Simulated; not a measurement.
Input file for the program:

Input:
```yaml
crystal:
  lattice:
    - [5.0422392101, 0.0, 0.0]
    - [-2.5211196051, 4.3667072479, 0.0]
    - [0.0, 0.0, 3.1486738695]
  atoms:
    - { symbol: Zr, position: [0.0, 0.0, 0.0] }
    - { symbol: Zr, position: [0.3333333333, 0.6666666667, 0.5] }
    - { symbol: Zr, position: [0.6666666667, 0.3333333333, 0.5] }
kpoints:
  mp_grid: { grid: [7, 7, 10] }
  band_path:
    path:
      - [[0.0, 0.0, 0.0], [0.5, 0.0, 0.0], [0.3333333333, 0.3333333333, 0.0], [0.0, 0.0, 0.0], [0.0, 0.0, 0.5], [0.5, 0.0, 0.5], [0.3333333333, 0.3333333333, 0.5], [0.0, 0.0, 0.5]]  # Γ-M-K-Γ-A-L-H-A
      - [[0.5, 0.0, 0.5], [0.5, 0.0, 0.0]]  # L-M
      - [[0.3333333333, 0.3333333333, 0.5], [0.3333333333, 0.3333333333, 0.0]]  # H-K
    npoints: 8
basis: { xc_grid: 2 }
hamiltonian:
  xc: pbe
  pseudopotentials: { kind: paw }
magnetization: { noncollinear: true, spin_orbit: true }
scf:
  n_extra_bands: 12
  convergence: { dr2_threshold: 0.0000000001 }
  occupations: { method: gaussian, width: 0.05 }
output: { eigenvalues: true }
```

Output (shortened):

```
Pseudopotential: Zr, paw_fr, valence charge 12
Functional definition: PBE
non-collinear run that drives no moment, with spin-orbit …
Crystal: 3 atoms, lattice volume = 69.327 Å³
Basis set: ecut = 420 eV, 1349 PW (Γ), exchange–correlation on 72×72×48 points (8 copies of the dense FFT grid, shifted against one another)
Bands: 48, of which v1, the nominal top of the filled ones, is band 36 counted from 1 (35 counted from 0)
Symmetry: 24 space group operations + 24 with time reversal
k-points: 48 of 490
Projection manifold: j_resolved (fully-relativistic pseudo-atomic orbitals)
SCF iter   1: F=—  HF=-12554.417490 eV  |F-HF|=—  |Δ(HF+E_count)|=         —  Δρ=3.09e-2  dr2=1.02e0  dr2_m=0.00e0 (ungated)  ethr=3.10e-3  |M|=0.00e0 ∫|m|=0.00e0 μB  |m|>n=0.0e0 m-floor=0.0e0 τ_xc=0.0e0  β_m=0.30  ⟨swp⟩=5.8  Hψ=5011  notcnv=0
preconditioner: auto → none
SCF iter   2: F=—  HF=-12554.253730 eV  |F-HF|=—  |Δ(HF+E_count)|=   1.64e-1  Δρ=2.33e-2  dr2=5.31e-1  dr2_m=0.00e0 (ungated)  ethr=2.82e-3  |M|=0.00e0 ∫|m|=0.00e0 μB  |m|>n=0.0e0 m-floor=0.0e0 τ_xc=0.0e0  β_m=0.64  ⟨swp⟩=1.8  Hψ=1447  notcnv=0  defer=144
SCF iter   3: F=—  HF=-12554.309749 eV  |F-HF|=—  |Δ(HF+E_count)|=   5.60e-2  Δρ=2.67e-2  dr2=1.85e0  dr2_m=0.00e0 (ungated)  ethr=1.47e-3  |M|=0.00e0 ∫|m|=0.00e0 μB  |m|>n=0.0e0 m-floor=0.0e0 τ_xc=0.0e0  β_m=0.36  ⟨swp⟩=2.3  Hψ=1982  notcnv=0  defer=188  recentre
SCF iter   4: F=—  HF=-12554.075480 eV  |F-HF|=—  |Δ(HF+E_count)|=   2.34e-1  Δρ=4.24e-3  dr2=1.39e-2  dr2_m=0.00e0 (ungated)  ethr=1.47e-3  |M|=0.00e0 ∫|m|=0.00e0 μB  |m|>n=0.0e0 m-floor=0.0e0 τ_xc=0.0e0  β_m=0.56  ⟨swp⟩=2.2  Hψ=1726  notcnv=0  defer=192
SCF iter   5: F=—  HF=-12554.075692 eV  |F-HF|=—  |Δ(HF+E_count)|=   2.12e-4  Δρ=1.56e-3  dr2=3.13e-3  dr2_m=0.00e0 (ungated)  ethr=3.87e-5  |M|=0.00e0 ∫|m|=0.00e0 μB  |m|>n=0.0e0 m-floor=0.0e0 τ_xc=0.0e0  β_m=0.57  ⟨swp⟩=1.9  Hψ=1489  notcnv=0  defer=194
SCF iter   6: F=—  HF=-12554.074977 eV  |F-HF|=—  |Δ(HF+E_count)|=   7.16e-4  Δρ=1.53e-4  dr2=3.14e-5  dr2_m=0.00e0 (ungated)  ethr=8.68e-6  |M|=0.00e0 ∫|m|=0.00e0 μB  |m|>n=0.0e0 m-floor=0.0e0 τ_xc=0.0e0  β_m=0.61  ⟨swp⟩=2.7  Hψ=1870  notcnv=0  defer=194
SCF iter   7: F=—  HF=-12554.074974 eV  |F-HF|=—  |Δ(HF+E_count)|=   2.55e-6  Δρ=2.77e-5  dr2=4.13e-7  dr2_m=0.00e0 (ungated)  ethr=8.72e-8  |M|=0.00e0 ∫|m|=0.00e0 μB  |m|>n=0.0e0 m-floor=0.0e0 τ_xc=0.0e0  β_m=0.71  ⟨swp⟩=2.0  Hψ=1485  notcnv=0  defer=194
SCF iter   8: F=—  HF=-12554.074974 eV  |F-HF|=—  |Δ(HF+E_count)|=   9.90e-9  Δρ=5.77e-6  dr2=3.19e-8  dr2_m=0.00e0 (ungated)  ethr=1.15e-9  |M|=0.00e0 ∫|m|=0.00e0 μB  |m|>n=0.0e0 m-floor=0.0e0 τ_xc=0.0e0  β_m=0.72  ⟨swp⟩=2.0  Hψ=1977  notcnv=0  defer=194
SCF iter  10: F=-12554.074974 eV  HF=-12554.074974 eV  |F-HF|=1.82e-12  |Δ(HF+E_count)|=  2.00e-11  Δρ=1.16e-7  dr2=4.80e-12  dr2_m=0.00e0 (ungated)  ethr=1.00e-12  |M|=0.00e0 ∫|m|=0.00e0 μB  |m|>n=0.0e0 m-floor=0.0e0 τ_xc=0.0e0  ⟨swp⟩=8.7  Hψ=3260  notcnv=0
SCF 1 converged in 10 iterations: F = -12554.074974 eV  dr2 = 4.80e-12
NSCF: frozen V_eff on 75 k-points
SCF converged after 10 iterations
Magnetization: |M| = 0.0000 μB,  M = (+0.0000, +0.0000, +0.0000) μB
Absolute magnetization: 0.0000 μB (∫|m|)
  site 0: m = (+0.0000, +0.0000, +0.0000) μB, |m| = 0.0000 μB  (R = 1.30 Å)
  site 1: m = (+0.0000, +0.0000, +0.0000) μB, |m| = 0.0000 μB  (R = 1.20 Å)
  site 2: m = (+0.0000, +0.0000, +0.0000) μB, |m| = 0.0000 μB  (R = 1.20 Å)
Free energy (F): -12554.074974 eV
Harris-Foulkes:  -12554.074974 eV  (|F-HF|=1.82e-12)
Internal energy: -12554.071414 eV  (E = F + TS)
E sigma→0 (E₀):  -12554.073194 eV
Entropy (-TS):   -0.003560 eV (-1.187 meV/atom)
Fermi energy:    14.035921 eV
--- Per-component energies (eV) ---
  E_band       = -288.158851
  E_kinetic    = 998.085338
  E_local      = -1879.927356  (includes V_loc(G=0)·N_el)
  E_nonlocal   = 241.933742
  E_hartree    = 583.013817
  E_xc         = -484.418336
  E_vxc        = -572.078449  (∫ρ·V_xc dr)
  E_paw        = -8864.975806  (= ΣΔE_a)
  E_vpaw       = -242.199880  (= ΣTr[D̂ρ^β])
  E_aug_tail   = 0.000074  (compensation charges beyond the density's cutoff)
  E_ewald      = -3147.782886
  E_smearing   = -0.003560  (= −TS)
  E_closure    =  0.000000  (closes the sum)
  Σ components = -12554.074974   (vs F -12554.074974, Δ=0.00e0)
  [band-id]    e_kinetic+e_local+e_nonlocal+2·e_hartree+e_vxc+e_vpaw+e_augmentation_tail = -288.158897   (vs E_band -288.158851, Δ=-4.62e-5)
--- Band table (eV; the first three rows and the last of 48) ---
  k-point 0: bands = ["-34.8562", "-34.8562", "-34.5789", "-34.5789", "-34.3859", "-34.3859", "-14.0673", "-14.0673", "-13.9604", "-13.9604", "-13.4216", "-13.4216", "-12.4575", "-12.4575", "-12.4566", "-12.4566", "-12.1140", "-12.1140", "-11.8105", …
  k-point 1: bands = ["-34.8494", "-34.8494", "-34.5749", "-34.5749", "-34.3806", "-34.3806", "-14.0696", "-14.0696", "-13.9633", "-13.9633", "-13.4453", "-13.4453", "-12.4492", "-12.4492", "-12.4420", "-12.4420", "-12.1526", "-12.1526", "-11.8555", …
  k-point 2: bands = ["-34.8313", "-34.8313", "-34.5643", "-34.5643", "-34.3669", "-34.3669", "-14.0783", "-14.0783", "-13.9728", "-13.9728", "-13.5120", "-13.5120", "-12.4273", "-12.4273", "-12.4028", "-12.4028", "-12.2469", "-12.2469", "-11.9687", …
  k-point 47: bands = ["-34.7829", "-34.7829", "-34.4538", "-34.4538", "-34.4156", "-34.4156", "-14.1446", "-14.1446", "-13.9244", "-13.9244", "-13.8407", "-13.8407", "-12.4637", "-12.4637", "-12.3890", "-12.3890", "-12.3285", "-12.3285", "-12.0979", …
```

Cost: very roughly 40 core-seconds on shared cores.

Space group P6/mmm. This is a known high-pressure phase of the composition, computed here at zero pressure and temperature. The PBE relaxation kept the symmetry of its start; whether a distortion lowers the energy is not shown. The run is not spin-polarised.

Potentials: the later of the program's two PAW sets.

The program is a plane-wave DFT code.
